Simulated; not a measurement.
Input:

Input:
```yaml
crystal:
  lattice:
    - [4.1067692181, 0.0, 0.0]
    - [0.0, 4.1067692181, 0.0]
    - [0.0, 0.0, 4.1067692181]
  atoms:
    - { symbol: Sr, position: [0.5, 0.5, 0.5] }
    - { symbol: Sn, position: [0.0, 0.0, 0.0] }
    - { symbol: O, position: [0.5, 0.0, 0.0] }
    - { symbol: O, position: [0.0, 0.5, 0.0] }
    - { symbol: O, position: [0.0, 0.0, 0.5] }
kpoints:
  mp_grid: { grid: [6, 6, 6] }
basis: { xc_grid: 2 }
hamiltonian:
  xc: pbe
  pseudopotentials: { kind: paw }
scf:
  occupations: { method: fixed }
output:
  optics: { e_range: [0.0, 15.0], de: 0.05, sigma: 0.1, bands: { spectra_wanted_up_to: 12 eV } }
```

Output (shortened):

```
output.optics: the spectra are integrated over the Brillouin zone by k·p interpolation around the k-points, where levels, occupations, output.optics.sigma and …
Pseudopotential: Sr, paw, valence charge 10
Pseudopotential: Sn, paw, valence charge 14
Pseudopotential: O, paw, valence charge 6
Functional definition: PBE
Crystal: 5 atoms, lattice volume = 69.263 Å³
Basis set: ecut = 420 eV, 1357 PW (Γ), exchange–correlation on 60×60×60 points (8 copies of the dense FFT grid, shifted against one another)
Bands: 26, of which v1, the nominal top of the filled ones, is band 21 counted from 1 (20 counted from 0)
Symmetry: 48 space group operations
Space group: Pm-3m (ITA 221), of the structure as read, at distance tolerance 4.1e-5 Å
k-points: 20 of 216
SCF iter   1: F=—  HF=-11274.076915 eV  |F-HF|=—  |Δ(HF+E_count)|=         —  Δρ=9.27e-4  dr2=2.20e-4  ethr=1.77e-3  ⟨swp⟩=5.6  Hψ=2390  notcnv=0  defer=42
preconditioner: auto → Resta (q_TF=auto, 2.510 Å⁻¹)
SCF iter   2: F=—  HF=-11274.078821 eV  |F-HF|=—  |Δ(HF+E_count)|=   1.91e-3  Δρ=4.20e-4  dr2=1.26e-4  ethr=5.24e-7  ⟨swp⟩=3.5  Hψ=1393  notcnv=0  defer=54
SCF iter   3: F=—  HF=-11274.078956 eV  |F-HF|=—  |Δ(HF+E_count)|=   1.35e-4  Δρ=2.24e-4  dr2=2.46e-5  ethr=3.00e-7  ⟨swp⟩=2.1  Hψ=768  notcnv=0  defer=54
SCF iter   4: F=—  HF=-11274.078962 eV  |F-HF|=—  |Δ(HF+E_count)|=   6.05e-6  Δρ=1.24e-4  dr2=1.57e-5  ethr=5.85e-8  ⟨swp⟩=2.6  Hψ=797  notcnv=0  defer=41
SCF iter   5: F=—  HF=-11274.078969 eV  |F-HF|=—  |Δ(HF+E_count)|=   6.75e-6  Δρ=2.62e-5  dr2=8.47e-7  ethr=3.75e-8  ⟨swp⟩=2.2  Hψ=715  notcnv=0  defer=32
SCF iter   6: F=—  HF=-11274.078963 eV  |F-HF|=—  |Δ(HF+E_count)|=   6.11e-6  Δρ=1.24e-5  dr2=1.80e-7  ethr=2.02e-9  ⟨swp⟩=2.5  Hψ=830  notcnv=0  defer=25
SCF iter   7: F=—  HF=-11274.078963 eV  |F-HF|=—  |Δ(HF+E_count)|=   6.27e-8  Δρ=3.45e-6  dr2=1.65e-8  ethr=4.28e-10  ⟨swp⟩=2.2  Hψ=705  notcnv=0  defer=25
SCF iter   8: F=—  HF=-11274.078963 eV  |F-HF|=—  |Δ(HF+E_count)|=   6.50e-9  Δρ=8.96e-7  dr2=8.45e-10  ethr=3.92e-11  ⟨swp⟩=2.2  Hψ=806  notcnv=0  defer=25
SCF iter  10: F=-11274.078963 eV  HF=-11274.078963 eV  |F-HF|=3.64e-12  |Δ(HF+E_count)|=  9.09e-12  Δρ=8.95e-9  dr2=3.88e-14  ethr=1.00e-12  ⟨swp⟩=11.3  Hψ=2123  notcnv=0
SCF 1 converged in 10 iterations: F = -11274.078963 eV  dr2 = 3.88e-14
NSCF: frozen V_eff on 20 k-points
Optics k sum: 0 of 20 k-points
Optics k sum: 1 of 20 k-points
Optics k sum: 2 of 20 k-points
Optics k sum: 3 of 20 k-points
Optics k sum: 4 of 20 k-points
Optics k sum: 5 of 20 k-points
Optics k sum: 6 of 20 k-points
Optics k sum: 7 of 20 k-points
Optics k sum: 8 of 20 k-points
Optics k sum: 9 of 20 k-points
Optics k sum: 10 of 20 k-points
Optics k sum: 11 of 20 k-points
Optics k sum: 12 of 20 k-points
Optics k sum: 13 of 20 k-points
Optics k sum: 14 of 20 k-points
Optics k sum: 15 of 20 k-points
Optics k sum: 16 of 20 k-points
Optics k sum: 17 of 20 k-points
Optics k sum: 18 of 20 k-points
Optics k sum: 19 of 20 k-points
Optics k sum: 20 of 20 k-points
Optics k sum: 0 of 20 k-points
Optics k sum: 1 of 20 k-points
Optics k sum: 2 of 20 k-points
Optics k sum: 3 of 20 k-points
Optics k sum: 4 of 20 k-points
Optics k sum: 5 of 20 k-points
Optics k sum: 6 of 20 k-points
Optics k sum: 7 of 20 k-points
Optics k sum: 8 of 20 k-points
Optics k sum: 9 of 20 k-points
Optics k sum: 10 of 20 k-points
Optics k sum: 11 of 20 k-points
Optics k sum: 12 of 20 k-points
Optics k sum: 13 of 20 k-points
Optics k sum: 14 of 20 k-points
Optics k sum: 15 of 20 k-points
Optics k sum: 16 of 20 k-points
Optics k sum: 17 of 20 k-points
Optics k sum: 18 of 20 k-points
Optics k sum: 19 of 20 k-points
Optics k sum: 20 of 20 k-points
output.optics: what the bands over the 42 summed would add to eps1, eps2 and the energy-loss function is held between a lower and an upper bound (8 Lanczos …
SCF converged after 10 iterations
Free energy (F): -11274.078963 eV
Harris-Foulkes:  -11274.078963 eV  (|F-HF|=3.64e-12)
Internal energy: -11274.078963 eV  (E = F + TS)
E sigma→0 (E₀):  -11274.078963 eV
Fermi energy:    9.112443 eV
--- Per-component energies (eV) ---
  E_band       = -115.291780
  E_kinetic    = 961.172642
  E_local      = -2433.566674  (includes V_loc(G=0)·N_el)
  E_nonlocal   = 316.826942
  E_hartree    = 1051.066872
  E_xc         = -775.714235
  E_vxc        = -539.733976  (∫ρ·V_xc dr)
  E_paw        = -7317.615494  (= ΣΔE_a)
  E_vpaw       = -522.131881  (= ΣTr[D̂ρ^β])
  E_aug_tail   = 0.007417  (compensation charges beyond the density's cutoff)
  E_ewald      = -3076.256434
  E_smearing   =  0.000000  (= −TS)
  E_closure    = 0.000000  (closes the sum)
  Σ components = -11274.078963   (vs F -11274.078963, Δ=0.00e0)
  [band-id]    e_kinetic+e_local+e_nonlocal+2·e_hartree+e_vxc+e_vpaw+e_augmentation_tail = -115.291784   (vs E_band -115.291780, Δ=-4.17e-6)
--- Band table (eV; the first three rows and the last of 20) ---
  k-point 0: bands = ["-24.0368", "-11.5490", "-11.5490", "-10.6983", "-10.6983", "-10.6983", "-8.8311", "-6.0042", "-6.0042", "-6.0042", "-5.6889", "-5.6889", "4.2711", "4.2711", "4.2711", "8.0903", "8.0903", "8.0903", "8.3023", "8.3023", "8.3023", …
  k-point 1: bands = ["-24.0341", "-11.5481", "-11.4745", "-10.7034", "-10.7034", "-10.6982", "-8.7737", "-6.2867", "-5.9939", "-5.9939", "-5.6874", "-5.6835", "4.3074", "4.3074", "4.3151", "7.6786", "7.9152", "8.0114", "8.0114", "8.2387", "8.2387", …
  k-point 2: bands = ["-24.0286", "-11.5462", "-11.3232", "-10.7136", "-10.7136", "-10.6979", "-8.5452", "-6.9849", "-5.9732", "-5.9732", "-5.6726", "-5.6541", "4.3791", "4.3791", "4.4430", "6.8915", "7.6039", "7.8948", "7.8948", "8.0865", "8.0865", …
  k-point 19: bands = ["-24.0073", "-10.9607", "-10.9607", "-10.7405", "-10.7405", "-10.7405", "-7.4755", "-7.4755", "-7.4755", "-6.1264", "-6.1264", "-6.1264", "0.2257", "6.6875", "6.6875", "6.6875", "8.3946", "8.3946", "9.1124", "9.1124", "9.1124", …
```

Cost: very roughly 40 core-seconds on shared cores.

The workflow started from a Materials Project entry (that database holds measured and hypothetical structures alike); the Crystallography Open Database files this formula in space group No. 221, but the cells were not matched. Its standing as an ambient phase is unchecked. The cell was relaxed with PBE under the symmetry of its start. At this level the phase is dynamically unstable (imaginary phonons). Spin–orbit coupling is left out wherever it is not named.

Potentials: the later of the program's two PAW sets.

The program is a plane-wave DFT code.
